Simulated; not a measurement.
**LiMnVF$_{6}$: which magnetic order is lowest?**

```
Li Mn V F
1.0
     4.73500    0.00000    0.00000
     0.00000    4.73500    0.00000
     0.00000    0.00000    9.41000
Li Mn V F
2 2 2 12
Direct
  0.00000 0.00000 0.33700
  0.50000 0.50000 0.83700
  0.00000 0.00000 0.00000
  0.50000 0.50000 0.50000
  0.00000 0.00000 0.66540
  0.50000 0.50000 0.16540
  0.31050 0.31050 0.00900
  0.18950 0.81050 0.50900
  0.68950 0.68950 0.00900
  0.81050 0.18950 0.50900
  0.30620 0.30620 0.32080
  0.19380 0.80620 0.82080
  0.69380 0.69380 0.32080
  0.80620 0.19380 0.82080
  0.71230 0.71230 0.66690
  0.78770 0.21230 0.16690
  0.28770 0.28770 0.66690
  0.21230 0.78770 0.16690
```

Computed with plane-wave PAW DFT: r2SCAN, 500 eV cutoff, 6×6×3 Γ-centred mesh, fermi-dirac occupations of width 0.050 eV. The atoms are fixed and numbered as listed; spin is collinear, without spin-orbit coupling.

Different starts of the self-consistent cycle ended in different solutions. Their moments in μB:

| state | Mn3 | Mn4 | V5 | V6 | other atoms together | size of the net moment a cell |
| --- | --- | --- | --- | --- | --- | --- |
| A | 4.21 | -4.21 | 1.51 | -1.51 | 0.00 | 0.00 |
| B | 0.00 | 0.00 | 0.00 | 0.00 | 0.00 | 0.00 |
| C | 4.21 | 4.21 | -1.50 | -1.50 | 0.23 | 6.00 |
| D | 4.21 | -4.21 | -1.54 | 1.54 | 0.00 | 0.00 |
| E | 4.21 | 4.21 | 1.55 | -1.50 | 0.35 | 10.00 |

Site moments are taken in small spheres that don't touch (radius about 0.4 of the atom's shortest bond), so those of the magnetic atoms read low, and they needn't add up to the net moment. State B was run without spin polarisation.

Q: Rank the states by energy at zero smearing.

A: State A (antiparallel, compensated) comes first by a margin too small to trust; C (antiparallel, not compensated) lies 0.2 meV above it, E (antiparallel, not compensated) lies 0.8 meV above it, D (antiparallel, compensated) lies 1.6 meV above it, B (without moments) lies 598 meV above it, all counted an atom of the cell. The two lowest differ by only 0.8 meV for each atom with a column above, which mesh or functional could overturn.

Q: Which states have a gap on the mesh, and what pressure does each exert on this cell?

A: A: gap 1.13 eV, -0.2 GPa; B: no gap, -9.2 GPa; C: gap 1.10 eV, -0.2 GPa; D: gap 0.99 eV, 0.0 GPa; E: gap 0.96 eV, -0.1 GPa (positive in compression). Moments take up room: without them the pressure is lower, so that state wants a smaller cell.

Q: How much does the cell gain by forming moments?

A: 598 meV an atom of the cell against state B, which has none. A run without spin would miss this and give wrong energies and forces. That state isn't the paramagnet, which keeps its moments, so this is no ordering energy.

Of 4 runs begun from atoms with typed moments, each in a different pattern, 1 ended in state A: one start isn't enough to call a state the ground state.

The cell is that of a Crystallography Open Database entry, unchanged.

Caveats: only orders that fit this cell and collinear spins were tried, so the true order may need a larger cell or canted moments; atoms and cell are not relaxed, and each state would relax in its own way; semilocal functionals without U often misplace the states of 3d oxides, halides and chalcogenides; the k mesh is coarse, so differences of a few meV are uncertain where a state is a metal; one start a pattern, so a lower state of the same pattern may exist.
